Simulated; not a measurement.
A run. Input:

Input:
```yaml
crystal:
  lattice:
    - [0.0, 2.1074783566, 2.1074783566]
    - [2.1074783566, 0.0, 2.1074783566]
    - [2.1074783566, 2.1074783566, 0.0]
  atoms:
    - { symbol: Mg, position: [0.0, 0.0, 0.0] }
    - { symbol: O, position: [0.5, 0.5, 0.5] }
kpoints:
  mp_grid: { grid: [11, 11, 11] }
hamiltonian:
  xc: pbesol
  pseudopotentials: { paw: { folder: ./paw }, kind: paw }
scf:
  occupations: { method: fixed }
dielectric: {}
```

Output (shortened):

```
Pseudopotential: Mg, paw, valence charge 10
Pseudopotential: O, paw, valence charge 6
Functional definition: PBEsol
Crystal: 2 atoms, lattice volume = 18.721 Å³
Basis set: ecut = 420 eV, 339 PW (Γ), exchange–correlation on 40×40×40 points (8 copies of the dense FFT grid, shifted against one another)
Bands: 12, of which v1, the nominal top of the filled ones, is band 8 counted from 1 (7 counted from 0)
Symmetry: 48 space group operations
k-points: 126 of 1331 (irreducible under 8 space group operations, time reversal used)
SCF iter   1: F=—  HF=-2475.879304 eV  |F-HF|=—  |Δ(HF+E_count)|=         —  Δρ=7.14e-2  dr2=4.76e-1  ethr=3.10e-3  ⟨swp⟩=4.4  Hψ=8179  notcnv=0  defer=150
preconditioner: auto → none
SCF iter   2: F=—  HF=-2475.837477 eV  |F-HF|=—  |Δ(HF+E_count)|=   4.18e-2  Δρ=2.72e-2  dr2=8.64e-2  ethr=2.97e-3  ⟨swp⟩=2.7  Hψ=3133  notcnv=0  defer=205
SCF iter   3: F=—  HF=-2475.877563 eV  |F-HF|=—  |Δ(HF+E_count)|=   4.01e-2  Δρ=1.48e-2  dr2=2.27e-2  ethr=5.40e-4  ⟨swp⟩=2.1  Hψ=2338  notcnv=0  defer=247
SCF iter   4: F=—  HF=-2475.873662 eV  |F-HF|=—  |Δ(HF+E_count)|=   3.90e-3  Δρ=2.89e-3  dr2=1.37e-3  ethr=1.42e-4  ⟨swp⟩=2.0  Hψ=2205  notcnv=0  defer=250
SCF iter   5: F=—  HF=-2475.874141 eV  |F-HF|=—  |Δ(HF+E_count)|=   4.79e-4  Δρ=4.49e-4  dr2=2.85e-5  ethr=8.54e-6  ⟨swp⟩=2.2  Hψ=2243  notcnv=0  defer=250
SCF iter   6: F=—  HF=-2475.874164 eV  |F-HF|=—  |Δ(HF+E_count)|=   2.36e-5  Δρ=3.12e-5  dr2=7.23e-8  ethr=1.78e-7  ⟨swp⟩=2.0  Hψ=2061  notcnv=0  defer=26
SCF iter   7: F=—  HF=-2475.874164 eV  |F-HF|=—  |Δ(HF+E_count)|=   3.77e-8  Δρ=3.07e-6  dr2=6.05e-10  ethr=4.52e-10  ⟨swp⟩=2.0  Hψ=2464  notcnv=0
SCF iter   8: F=-2475.874164 eV  HF=-2475.874164 eV  |F-HF|=5.46e-12  |Δ(HF+E_count)|=  4.97e-10  Δρ=2.15e-7  dr2=4.43e-12  ethr=1.00e-12  ⟨swp⟩=4.0  Hψ=5174  notcnv=0
SCF 1 converged in 8 iterations: F = -2475.874164 eV  dr2 = 4.43e-12
NSCF: frozen V_eff on 5 k-points
DFPT response loops at Γ: preconditioner auto → none (the input reference at scf.mixing.eps_inf says where Resta's filter doesn't serve); β = 0.50 …
SCF converged after 8 iterations
Free energy (F): -2475.874164 eV
Harris-Foulkes:  -2475.874164 eV  (|F-HF|=5.46e-12)
Internal energy: -2475.874164 eV  (E = F + TS)
E sigma→0 (E₀):  -2475.874164 eV
Fermi energy:    7.908843 eV
--- Per-component energies (eV) ---
  E_band       = -293.709169
  E_kinetic    = 242.685337
  E_local      = -1692.754644  (includes V_loc(G=0)·N_el)
  E_nonlocal   = 247.638072
  E_hartree    = 560.582125
  E_xc         = -99.357748
  E_vxc        = -127.982863  (∫ρ·V_xc dr)
  E_paw        = -446.280999  (= ΣΔE_a)
  E_vpaw       = -84.460042  (= ΣTr[D̂ρ^β])
  E_aug_tail   = 0.000732  (compensation charges beyond the density's cutoff)
  E_ewald      = -1288.481191
  E_core_change = 0.094150  (= ΣΔE_core)
  E_smearing   =  0.000000  (= −TS)
  E_closure    = 0.000000  (closes the sum)
  Σ components = -2475.874164   (vs F -2475.874164, Δ=0.00e0)
  [band-id]    e_kinetic+e_local+e_nonlocal+2·e_hartree+e_vxc+e_vpaw+e_augmentation_tail = -293.709158   (vs E_band -293.709169, Δ=1.13e-5)
--- Band table (eV; the first three rows and the last of 126) ---
  k-point 0: bands = ["-63.9419", "-30.8570", "-30.8570", "-30.8570", "-9.2708", "7.9088", "7.9088", "7.9088", "12.5293", "23.5485", "23.5485", "23.5485"]
  k-point 1: bands = ["-63.9412", "-30.8642", "-30.8577", "-30.8577", "-9.1788", "7.3500", "7.8525", "7.8525", "13.0658", "22.4375", "23.7474", "23.7474"]
  k-point 2: bands = ["-63.9393", "-30.8832", "-30.8596", "-30.8596", "-8.9217", "6.1708", "7.7054", "7.7054", "14.1400", "20.9886", "24.1904", "24.1904"]
  k-point 125: bands = ["-63.9301", "-30.9118", "-30.9084", "-30.8860", "-7.6490", "4.7905", "5.0011", "6.2693", "18.9857", "19.6627", "19.9629", "23.5751"]
--- Dielectric response (ions clamped): 1 representative field direction + reference, on 126 of 1331 k-points (Σ response iterations 6) ---
  ε∞ (high-frequency dielectric tensor):
        3.244953     0.000000     0.000000
        0.000000     3.244953     0.000000
        0.000000     0.000000     3.244953
  Born effective charges Z* (e; rows j = field, columns β = displacement):
    site 0:
         1.98049    0.00000    0.00000
         0.00000    1.98049    0.00000
         0.00000    0.00000    1.98049
    site 1:
        -1.98049    0.00000    0.00000
         0.00000   -1.98049    0.00000
         0.00000    0.00000   -1.98049
  Z* charge neutrality: 8.680e-6 e pre-enforcement
  k-mesh period / interband length: 32.8 Å / 1.46 Å = 22.41 at k = (0.0000, 0.0000, 0.0000), direct gap 4.620 eV — 14 or more, which is no proof of convergence
```

Cost: about 12 core-seconds (a rough figure) on shared cores.

Space group Fm-3m (rock salt). The PBEsol relaxation kept the symmetry of its start; phonons on a q-mesh show no instability. The volume moved by -16 % from the start of the relaxation.

Potentials: the earlier of the program's two PAW sets. The files were generated under PBE; for other functionals the program regenerates the frozen cores, and for LDA and PBEsol the local potential too.

The program is a plane-wave DFT code.
